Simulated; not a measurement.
# Sc3CoAs, settings compared

Run with:

```bash
dft run input.yaml --threads 1 --pin off --max-ram 2560MiB --backend cpu --events-out ev --progress --plain --runs-dir out
```

The input file (plane waves):

```yaml
crystal:
  lattice:
    - [4.410345, 0.0, 0.0]
    - [0.0, 4.410345, 0.0]
    - [0.0, 0.0, 4.410345]
  atoms:
    - { symbol: Co, position: [0.0, 0.0, 0.0] }
    - { symbol: As, position: [0.5, 0.5, 0.5] }
    - { symbol: Sc, position: [0.5, 0.5, 0.0] }
    - { symbol: Sc, position: [0.0, 0.5, 0.5] }
    - { symbol: Sc, position: [0.5, 0.0, 0.5] }
  symmetry: { tolerance: 0.0003 }
kpoints:
  mp_grid: { grid: [4, 4, 4], shift: [0, 0, 0] }
magnetization:
  spin_polarized: false
scf:
  occupations: { method: fermi_dirac }
hamiltonian:
  pseudopotentials: { kind: paw }
  xc: pbe
basis:
  ecutwfc: 420
output:
  forces: true
  stress: true
  eigenvalues: true
  write_density: true
  write_potential: true
  elf: true
  volumetric_format: npy
relax:
  max_steps: 40
  cell: {}
```

Origin of the cell: a known structure type with other elements, at an estimated volume, so it need not be a known compound.

The smearing width isn't typed, so it takes its default of 0.1 eV.

Output of this run (shortened):

```
Pseudopotentials: kind: paw
Pseudopotential: Co, paw, valence charge 17, recommended cutoff 420 eV (normal), Co.paw
Pseudopotential: As, paw, valence charge 15, recommended cutoff 420 eV (normal), As.paw
Pseudopotential: Sc, paw, valence charge 11, recommended cutoff 420 eV (normal), Sc.paw
Functional definition: PBE
  exchange = pbe_x(kappa = kappa, mu = beta*pi^2/3)
  correlation = pbe_c(beta = beta)
Crystal: 5 atoms, lattice volume = 85.786 Å³
Basis set: ecut = 420 eV, 1743 PW (Γ), exchange–correlation on 60×60×60 points (8 copies of the dense FFT grid, shifted against one another)
Bands: 39, of which v1, the nominal top of the filled ones, is band 33 counted from 1 (32 counted from 0)
Symmetry: 48 space group operations
Space group: Pm-3m (ITA 221), of the structure as read, at distance tolerance 1.3e-3 Å
[… 7 lines left out …]
Initial density: superposition of atomic densities (neutral atoms: chi_scale 0, normalization atom), corrected by the library's trained network
Functional: x = pbe(κ = 0.804, μ = 0.219515), c = pbe(β = 0.066725)
SCF iter   1: F=—  HF=-16385.166204 eV  Δρ=5.03e-2  dr2=2.24e0
SCF iter   2: F=—  HF=-16385.124688 eV  Δρ=2.56e-2  dr2=6.37e-1
SCF iter   3: F=—  HF=-16385.108106 eV  Δρ=3.02e-3  dr2=1.21e-2
SCF iter   4: F=—  HF=-16385.108215 eV  Δρ=5.07e-4  dr2=2.57e-4
SCF iter   5: F=—  HF=-16385.108096 eV  Δρ=3.16e-4  dr2=9.94e-5
SCF iter   6: F=—  HF=-16385.107913 eV  Δρ=1.10e-4  dr2=9.36e-6
SCF iter   7: F=—  HF=-16385.107914 eV  Δρ=1.39e-5  dr2=1.95e-7
SCF iter   8: F=—  HF=-16385.107914 eV  Δρ=1.31e-5  dr2=1.53e-7
SCF iter   9: F=-16385.107914 eV  HF=-16385.107914 eV  Δρ=1.02e-6  dr2=1.08e-9
relax step   1: F+E_penalty+E_count = -16385.107914 eV  Δ(F+E_penalty+E_count) = +0.000e0 eV  max|allowed force component| = 0.0 eV/Å  Δτ_max = 0.0000 Å  P = +44.680 GPa  Ω = 85.786 Å³  (9 SC […]
relax step   2: F+E_penalty+E_count = -16387.653886 eV  Δ(F+E_penalty+E_count) = -2.546e0 eV  max|allowed force component| = 0.0 eV/Å  Δτ_max = 0.0000 Å  P = +19.754 GPa  Ω = 98.954 Å³  energ […]
relax step   3: F+E_penalty+E_count = -16388.641368 eV  Δ(F+E_penalty+E_count) = -9.875e-1 eV  max|allowed force component| = 0.0 eV/Å  Δτ_max = 0.0000 Å  P = +4.759 GPa  Ω = 112.599 Å³  ener […]
relax step   4: F+E_penalty+E_count = -16388.725525 eV  Δ(F+E_penalty+E_count) = -8.416e-2 eV  max|allowed force component| = 0.0 eV/Å  Δτ_max = 0.0000 Å  P = +0.657 GPa  Ω = 117.745 Å³  ener […]
relax step   5: F+E_penalty+E_count = -16388.727148 eV  Δ(F+E_penalty+E_count) = -1.622e-3 eV  max|allowed force component| = 0.0 eV/Å  Δτ_max = 0.0000 Å  P = -0.023 GPa  Ω = 118.672 Å³  ener […]
relax step   6: F+E_penalty+E_count = -16388.818161 eV  Δ(F+E_penalty+E_count) = -9.101e-2 eV  max|allowed force component| = 0.0 eV/Å  Δτ_max = 0.0000 Å  P = +1.479 GPa  Ω = 118.672 Å³  stress off target by 1.48e0 GPa […]
relax step   7: F+E_penalty+E_count = -16388.829063 eV  Δ(F+E_penalty+E_count) = -1.090e-2 eV  max|allowed force component| = 0.0 eV/Å  Δτ_max = 0.0000 Å  P = +0.315 GPa  Ω = 120.719 Å³  ener […]
relax step   8: F+E_penalty+E_count = -16388.829495 eV  Δ(F+E_penalty+E_count) = -4.324e-4 eV  max|allowed force component| = 0.0 eV/Å  Δτ_max = 0.0000 Å  P = +0.011 GPa  Ω = 121.286 Å³  ener […]
relax step   9: F+E_penalty+E_count = -16388.830002 eV  Δ(F+E_penalty+E_count) = -5.062e-4 eV  max|allowed force component| = 0.0 eV/Å  Δτ_max = 0.0000 Å  P = +0.004 GPa  Ω = 121.286 Å³  stress off target by 4.08e-3 GPa […]
SCF 9 converged in 7 iterations: F = -16388.830002 eV  dr2 = 4.52e-11
basis re-selected at this cell: Δ(F+E_penalty+E_count) = -5.062e-4 eV, ΔP = -0.007 GPa vs the last step (what re-selecting the basis moved, of the pressure what is left beyond the Pulay corre […]
SCF converged after 7 iterations
Free energy (F): -16388.830002 eV
Harris-Foulkes:  -16388.830002 eV  (|F-HF|=8.00e-11)
Internal energy: -16388.538195 eV  (E = F + TS)
E sigma→0 (E₀):  -16388.684098 eV
Entropy (-TS):   -0.291806 eV (-58.361 meV/atom)
Fermi energy:    8.603075 eV
--- Per-component energies (eV) ---
  E_band       = -1189.936511
  E_kinetic    = 1337.283167
  E_local      = -8869.529576  (includes V_loc(G=0)·N_el)
  E_nonlocal   = 40.049378
  E_hartree    = 3790.970944
  E_xc         = -548.392636
  E_vxc        = -667.923557  (∫ρ·V_xc dr)
  E_paw        = -6220.831189  (= ΣΔE_a)
  E_vpaw       = -611.758093  (= ΣTr[D̂ρ^β])
  E_aug_tail   = 0.000095  (compensation charges beyond the density's cutoff)
  E_ewald      = -5918.088379
  E_smearing   = -0.291806  (= −TS)
  Σ components = -16388.830002   (vs F -16388.830002, Δ=0.00e0)
--- Forces (eV/Å), atoms counted from 1 ---
  atom   1  Co     0.000000     0.000000    -0.000000
  atom   2  As     0.000000    -0.000000    -0.000000
  atom   3  Sc    -0.000000    -0.000000    -0.000000
  atom   4  Sc     0.000000    -0.000000    -0.000000
  atom   5  Sc    -0.000000    -0.000000     0.000000
  max |Σ_I F_I| component: 0.0 eV/Å
--- Stress (GPa, compression-positive) ---
        0.004078       0.000000       0.000000
        0.000000       0.004078       0.000000
        0.000000       0.000000       0.004078
  P = ⅓ Tr σ = 0.0041 GPa (0.041 kbar)
--- Relaxed structure (7 steps of the walk, 7 accepted, 2 SCFs on fresh bases) ---
  F+E_penalty+E_count = -16388.830002 eV   max|allowed force component| = 0.0 eV/Å   (the final SCF, on the basis selected at the relaxed cell)
  cell:  # Å, volume = 121.2860 Å³
    - [4.949981, 0.0, 0.0]
    - [0.0, 4.949981, 0.0]
    - [0.0, 0.0, 4.949981]
  atoms:
    - { symbol: Co, position: [0.0, 0.0, 0.0] }
    - { symbol: As, position: [0.5, 0.5, 0.5] }
    - { symbol: Sc, position: [0.5, 0.5, 0.0] }
    - { symbol: Sc, position: [0.0, 0.5, 0.5] }
    - { symbol: Sc, position: [0.5, 0.0, 0.5] }
```

The same input was run again with these changes:

1. `scf.algorithm` default → direct_min
2. `scf.occupations.method` fermi_dirac → tetrahedron_uncorrected; `basis.ecutwfc` 420 → "22.0 Ry"
3. `basis.ecutwfc` 420 → "20 eV"; `scf.max_iter` default → 80

```tsv
run	end	SCF iterations	volume (Å³/atom)	max force component (eV/Å)	moment (μB)	ΔE(σ→0) (meV/atom)
base	converged	74	24.26	0.000	–	0
1	converged	55	24.26	0.000	–	0.00
2	converged	210	24.23	0.000	–	144.51
3	input refused	0	–	–	–	–
```

Energies are compared only where functional, datasets, charge and starting cell are the same.

Not properties of the system: run 2 (too coarse or loose: `basis.ecutwfc` = "22.0 Ry").

Caveats of the base run: no spin polarisation, so a magnetic state may lie lower; the k mesh is coarse if the cell is a metal; the relaxation held the start's symmetry, so the end may be a saddle point.

Run 2: forces and stress under tetrahedra may miss the slope of the energy; the cutoff lies below the datasets' advice.

The base run ran for 27 s on 1 thread of Arm Neoverse V2, on a shared host, peak memory 0.42 GiB, from the program's own first density.
